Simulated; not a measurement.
Input:

Input:
```yaml
crystal:
  lattice:
    - [0.0, 4.5949639502, 4.5949639502]
    - [4.5949639502, 0.0, 4.5949639502]
    - [4.5949639502, 4.5949639502, 0.0]
  atoms:
    - { symbol: In, position: [0.625, 0.625, 0.625] }
    - { symbol: In, position: [0.125, 0.625, 0.625] }
    - { symbol: In, position: [0.625, 0.625, 0.125] }
    - { symbol: In, position: [0.625, 0.125, 0.625] }
    - { symbol: O, position: [0.8622785886, 0.8622785886, 0.8622785886] }
    - { symbol: O, position: [0.8368357657, 0.3877214114, 0.3877214114] }
    - { symbol: O, position: [0.8622785886, 0.8622785886, 0.4131642343] }
    - { symbol: O, position: [0.3877214114, 0.8368357657, 0.3877214114] }
    - { symbol: O, position: [0.4131642343, 0.8622785886, 0.8622785886] }
    - { symbol: O, position: [0.3877214114, 0.3877214114, 0.3877214114] }
    - { symbol: O, position: [0.8622785886, 0.4131642343, 0.8622785886] }
    - { symbol: O, position: [0.3877214114, 0.3877214114, 0.8368357657] }
    - { symbol: Cd, position: [0.0, 0.0, 0.0] }
    - { symbol: Cd, position: [0.25, 0.25, 0.25] }
kpoints:
  mp_grid: { grid: [5, 5, 5] }
basis: { xc_grid: 2 }
hamiltonian:
  xc: pbesol
  pseudopotentials: { kind: paw }
scf:
  occupations: { method: gaussian, width: 0.01 }
relax:
  f_tol: 0.002
  max_steps: 60
  cell: { stress_tol: 0.015 }
output: { eigenvalues: true }
```

Output (shortened):

```
Pseudopotential: In, paw, valence charge 13
Pseudopotential: O, paw, valence charge 6
Pseudopotential: Cd, paw, valence charge 20
Functional definition: PBEsol
Crystal: 14 atoms, lattice volume = 194.033 Å³
Basis set: ecut = 420 eV, 3767 PW (Γ), exchange–correlation on 90×90×90 points (8 copies of the dense FFT grid, shifted against one another)
Bands: 84, of which v1, the nominal top of the filled ones, is band 70 counted from 1 (69 counted from 0)
Symmetry: 48 space group operations
Space group: Fd-3m (ITA 227), of the structure as read, at distance tolerance 5.8e-5 Å
k-points: 10 of 125
SCF iter   1: F=—  HF=-42957.195387 eV  |F-HF|=—  |Δ(HF+E_count)|=         —  Δρ=1.66e-2  dr2=4.48e-1  ethr=1.77e-3  ⟨swp⟩=6.3  Hψ=3074  notcnv=0  defer=8
preconditioner: auto → Resta (q_TF=auto, 2.584 Å⁻¹)
SCF iter   2: F=—  HF=-42957.076850 eV  |F-HF|=—  |Δ(HF+E_count)|=   1.19e-1  Δρ=3.14e-3  dr2=1.01e-2  ethr=3.20e-4  ⟨swp⟩=2.0  Hψ=1317  notcnv=0  defer=61
SCF iter   3: F=—  HF=-42957.074975 eV  |F-HF|=—  |Δ(HF+E_count)|=   1.87e-3  Δρ=1.24e-3  dr2=2.35e-3  ethr=7.23e-6  ⟨swp⟩=2.3  Hψ=1387  notcnv=0  defer=61
SCF iter   4: F=—  HF=-42957.074939 eV  |F-HF|=—  |Δ(HF+E_count)|=   3.64e-5  Δρ=4.42e-4  dr2=3.94e-4  ethr=1.68e-6  ⟨swp⟩=2.8  Hψ=1320  notcnv=0  defer=61
SCF iter   5: F=—  HF=-42957.074987 eV  |F-HF|=—  |Δ(HF+E_count)|=   4.84e-5  Δρ=1.04e-4  dr2=2.79e-5  ethr=2.82e-7  ⟨swp⟩=3.0  Hψ=1570  notcnv=0  defer=61
SCF iter   6: F=—  HF=-42957.075186 eV  |F-HF|=—  |Δ(HF+E_count)|=   1.99e-4  Δρ=3.22e-5  dr2=2.44e-6  ethr=1.99e-8  ⟨swp⟩=2.1  Hψ=1179  notcnv=0  defer=61
SCF iter   7: F=-42957.075189 eV  HF=-42957.075189 eV  |F-HF|=5.29e-8  |Δ(HF+E_count)|=   2.65e-6  Δρ=5.96e-6  dr2=7.17e-8  ethr=7.14e-11  ⟨swp⟩=8.9  Hψ=4031  notcnv=0
SCF 1 converged in 7 iterations: F = -42957.075189 eV  dr2 = 7.17e-8
relax step   1: F+E_penalty+E_count = -42957.07518858 eV  Δ(F+E_penalty+E_count) = +0.000e0 eV  max|allowed force component| = 1.715e-3 eV/Å  Δτ_max = 0.0000 Å  P = +0.040 GPa  Ω = 194.033 Å³  (7 SCF iters, dr2 threshold 1.00e-7 eV, accepted)
Crystal: 14 atoms, lattice volume = 194.097 Å³
iter 1 solved again at ethr=1.62e-9 eV; its pass at ethr=3.10e-3 eV (dr2=2.27e-6 eV) is discarded
SCF iter   1: F=—  HF=-42957.074910 eV  |F-HF|=—  |Δ(HF+E_count)|=         —  Δρ=3.41e-5  dr2=1.72e-6  ethr=1.62e-9  ⟨swp⟩=2.0  Hψ=3189  notcnv=0
preconditioner: auto → Resta (q_TF=auto, 2.584 Å⁻¹)
SCF iter   2: F=—  HF=-42957.074952 eV  |F-HF|=—  |Δ(HF+E_count)|=   4.18e-5  Δρ=1.38e-5  dr2=3.08e-7  ethr=1.23e-9  ⟨swp⟩=2.0  Hψ=1179  notcnv=0
SCF iter   3: F=—  HF=-42957.074952 eV  |F-HF|=—  |Δ(HF+E_count)|=   9.77e-9  Δρ=6.19e-6  dr2=7.97e-8  ethr=2.20e-10  ⟨swp⟩=2.8  Hψ=1423  notcnv=0
SCF iter   4: F=—  HF=-42957.074952 eV  |F-HF|=—  |Δ(HF+E_count)|=   2.52e-8  Δρ=2.02e-6  dr2=1.00e-8  ethr=5.69e-11  ⟨swp⟩=2.0  Hψ=1056  notcnv=0
SCF iter   5: F=-42957.074952 eV  HF=-42957.074952 eV  |F-HF|=3.06e-10  |Δ(HF+E_count)|=   7.41e-9  Δρ=6.58e-7  dr2=1.03e-9  ethr=2.90e-12  ⟨swp⟩=4.0  Hψ=2501  notcnv=0
SCF 2 converged in 5 iterations: F = -42957.074952 eV  dr2 = 1.03e-9
relax step   2: F+E_penalty+E_count = -42957.07495182 eV  Δ(F+E_penalty+E_count) = +2.368e-4 eV  max|allowed force component| = 1.088e-5 eV/Å  Δτ_max = 0.0002 Å  P = -0.003 GPa  Ω = 194.097 Å³  energy of the carried Pulay correction = -2.469e-4 eV  (5 SCF …
Crystal: 14 atoms, lattice volume = 194.097 Å³
iter 1 solved again at ethr=3.27e-8 eV; its pass at ethr=3.10e-3 eV (dr2=4.58e-5 eV) is discarded
SCF iter   1: F=—  HF=-42957.075037 eV  |F-HF|=—  |Δ(HF+E_count)|=         —  Δρ=3.16e-6  dr2=3.84e-9  ethr=3.27e-8  ⟨swp⟩=3.5  Hψ=5575  notcnv=0
preconditioner: auto → Resta (q_TF=auto, 2.584 Å⁻¹)
SCF iter   2: F=—  HF=-42957.075223 eV  |F-HF|=—  |Δ(HF+E_count)|=   1.86e-4  Δρ=1.64e-6  dr2=1.01e-9  ethr=2.74e-12  ⟨swp⟩=3.1  Hψ=2089  notcnv=0
SCF iter   3: F=—  HF=-42957.075223 eV  |F-HF|=—  |Δ(HF+E_count)|=   1.53e-9  Δρ=3.75e-7  dr2=2.18e-10  ethr=1.00e-12  ⟨swp⟩=2.0  Hψ=1074  notcnv=0
SCF iter   4: F=—  HF=-42957.075223 eV  |F-HF|=—  |Δ(HF+E_count)|=  5.82e-11  Δρ=1.72e-7  dr2=4.91e-11  ethr=1.00e-12  ⟨swp⟩=1.0  Hψ=840  notcnv=0
SCF iter   5: F=—  HF=-42957.075223 eV  |F-HF|=—  |Δ(HF+E_count)|=  2.91e-11  Δρ=8.01e-8  dr2=1.34e-11  ethr=1.00e-12  ⟨swp⟩=5.0  Hψ=3158  notcnv=0
SCF iter   6: F=-42957.075223 eV  HF=-42957.075223 eV  |F-HF|=7.28e-12  |Δ(HF+E_count)|=  1.46e-11  Δρ=1.94e-8  dr2=5.76e-13  ethr=1.00e-12  ⟨swp⟩=5.0  Hψ=3107  notcnv=0
SCF 3 converged in 6 iterations: F = -42957.075223 eV  dr2 = 5.76e-13
relax step   3: F+E_penalty+E_count = -42957.07522304 eV  Δ(F+E_penalty+E_count) = -2.712e-4 eV  max|allowed force component| = 1.359e-5 eV/Å  Δτ_max = 0.0000 Å  P = -0.002 GPa  Ω = 194.097 Å³  stress off target by 1.58e-3 GPa  SCF on the basis re-selected at …
basis re-selected at this cell: Δ(F+E_penalty+E_count) = -2.712e-4 eV, ΔP = +0.002 GPa vs the last step
the relaxation is at rest under the 48 symmetry operations that the run kept from its start: a minimum is not shown …
SCF converged after 6 iterations
Stability not checked: this state was not tested for a lower state beside it, because too few of the mixer's solves of this state at the end of the SCF gave a …
Free energy (F): -42957.075223 eV
Harris-Foulkes:  -42957.075223 eV  (|F-HF|=7.28e-12)
Internal energy: -42957.075223 eV  (E = F + TS)
E sigma→0 (E₀):  -42957.075223 eV
Fermi energy:    8.917470 eV
--- Per-component energies (eV) ---
  E_band       = -892.358930
  E_kinetic    = 3386.073209
  E_local      = -13332.075310  (includes V_loc(G=0)·N_el)
  E_nonlocal   = 1954.369494
  E_hartree    = 5647.103558
  E_xc         = -1779.225203
  E_vxc        = -1580.073473  (∫ρ·V_xc dr)
  E_paw        = -25608.306323  (= ΣΔE_a)
  E_vpaw       = -2614.879329  (= ΣTr[D̂ρ^β])
  E_aug_tail   = 0.019357  (compensation charges beyond the density's cutoff)
  E_ewald      = -13226.943839
  E_core_change = 1.909833  (= ΣΔE_core)
  E_smearing   =  0.000000  (= −TS)
  E_closure    =  0.000000  (closes the sum)
  Σ components = -42957.075223   (vs F -42957.075223, Δ=0.00e0)
  [band-id]    e_kinetic+e_local+e_nonlocal+2·e_hartree+e_vxc+e_vpaw+e_augmentation_tail = -892.358935   (vs E_band -892.358930, Δ=-4.42e-6)
--- Forces (eV/Å), atoms counted from 1 ---
  atom   1  In     0.00000000     0.00000000     0.00000000
  atom   2  In     0.00000000     0.00000000     0.00000000
  atom   3  In     0.00000000     0.00000000     0.00000000
  atom   4  In     0.00000000     0.00000000     0.00000000
  atom   5  O      0.00001359     0.00001359     0.00001359
  atom   6  O     -0.00001359     0.00001359     0.00001359
  atom   7  O     -0.00001359    -0.00001359     0.00001359
  atom   8  O      0.00001359    -0.00001359     0.00001359
  atom   9  O      0.00001359    -0.00001359    -0.00001359
  atom  10  O     -0.00001359    -0.00001359    -0.00001359
  atom  11  O     -0.00001359     0.00001359    -0.00001359
  atom  12  O      0.00001359     0.00001359    -0.00001359
  atom  13  Cd     0.00000000     0.00000000     0.00000000
  atom  14  Cd     0.00000000     0.00000000     0.00000000
  max |Σ_I F_I| component: 1.59e-17 eV/Å
--- Stress (GPa, compression-positive) ---
       -0.001583       0.000000       0.000000
        0.000000      -0.001583       0.000000
        0.000000       0.000000      -0.001583
  P = ⅓ Tr σ = -0.0016 GPa (-0.016 kbar)
--- Band table (eV; the first three rows and the last of 10) ---
  k-point 0: bands = ["-91.1144", "-91.1143", "-52.2388", "-52.2388", "-52.2388", "-52.2386", "-52.2386", "-52.2386", "-8.9196", "-8.2991", "-8.2991", "-8.2991", "-8.0007", "-7.7604", "-7.7604", "-7.7604", "-3.8380", "-3.8041", "-3.8041", "-3.5606", …
  k-point 1: bands = ["-91.1144", "-91.1143", "-52.2388", "-52.2388", "-52.2388", "-52.2386", "-52.2386", "-52.2386", "-8.8538", "-8.3009", "-8.2623", "-8.2623", "-8.0533", "-7.8106", "-7.8106", "-7.7929", "-3.7992", "-3.7644", "-3.7644", "-3.5519", …
  k-point 2: bands = ["-91.1144", "-91.1144", "-52.2389", "-52.2389", "-52.2388", "-52.2386", "-52.2386", "-52.2386", "-8.7092", "-8.2964", "-8.2034", "-8.1765", "-8.1765", "-7.9176", "-7.9176", "-7.8253", "-3.7193", "-3.7114", "-3.7114", "-3.5418", …
  k-point 9: bands = ["-91.1144", "-91.1144", "-52.2389", "-52.2389", "-52.2387", "-52.2387", "-52.2385", "-52.2385", "-8.5733", "-8.3726", "-8.1809", "-8.1487", "-8.0869", "-7.9999", "-7.9635", "-7.9406", "-3.6504", "-3.6298", "-3.6147", "-3.5697", …
--- Relaxed structure (2 steps of the walk, 2 accepted, 1 SCFs on fresh bases) ---
  F+E_penalty+E_count = -42957.07522304 eV   max|allowed force component| = 1.359e-5 eV/Å   (the final SCF, on the basis selected at the relaxed cell)
  cell:  # Å, volume = 194.0970 Å³
    - [0.0, 4.595466576290878, 4.595466576290878]
    - [4.595466576290878, 0.0, 4.595466576290878]
    - [4.595466576290878, 4.595466576290878, 0.0]
  atoms:
    - { symbol: In, position: [0.625, 0.625, 0.625] }
    - { symbol: In, position: [0.125, 0.625, 0.625] }
    - { symbol: In, position: [0.625, 0.625, 0.125] }
    - { symbol: In, position: [0.625, 0.125, 0.625] }
    - { symbol: O, position: [0.8622645127397303, 0.8622645127397303, 0.8622645127397303] }
    - { symbol: O, position: [0.8367935382191908, 0.38773548726026974, 0.38773548726026974] }
    - { symbol: O, position: [0.8622645127397303, 0.8622645127397303, 0.4132064617808088] }
    - { symbol: O, position: [0.38773548726026974, 0.8367935382191908, 0.38773548726026974] }
    - { symbol: O, position: [0.4132064617808088, 0.8622645127397303, 0.8622645127397303] }
    - { symbol: O, position: [0.38773548726026974, 0.38773548726026974, 0.38773548726026974] }
    - { symbol: O, position: [0.8622645127397303, 0.4132064617808088, 0.8622645127397303] }
    - { symbol: O, position: [0.38773548726026974, 0.38773548726026974, 0.8367935382191908] }
    - { symbol: Cd, position: [0.0, 0.0, 0.0] }
    - { symbol: Cd, position: [0.25, 0.25, 0.25] }
```

Cost: around 12 core-seconds (rough) on shared cores.

The cell was relaxed with PBEsol under the symmetry of its start. Spin–orbit coupling is left out wherever it is not named.

Potentials: the later of the program's two PAW sets.

The program is a plane-wave DFT code.
